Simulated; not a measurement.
B2O3 in space group P3_121 (No. 152; B on 6c, O on 6c, O on 3a) is relaxed with PBEsol (plane waves, PAW). What lattice parameters of the conventional cell result?

a = 4.348 Å, c = 8.369 Å.

Give the free coordinates with the occupied sites.

In one choice of origin and axes:

```tsv
atom	site	symmetry	x	y	z
B	6c	1	0.3985	0.1662	0.1081
O	6c	1	0.1469	0.5490	0.4603
O	3a	.2.	0.1592	0.1592	0.0000
```

Is it a metal or does it have a gap at this level?

A gap of 6.37 eV, indirect.

The workflow started from a Materials Project entry (that database holds measured and hypothetical structures alike); the Crystallography Open Database files this formula in space group No. 152, but the cells were not matched. Its standing as an ambient phase is unchecked. The cell was relaxed with PBEsol under the symmetry of its start; phonons on a q-mesh show no instability.

Potentials: the earlier of the program's two PAW sets. The files were generated under PBE; for other functionals the program regenerates the frozen cores, and for LDA and PBEsol the local potential too.
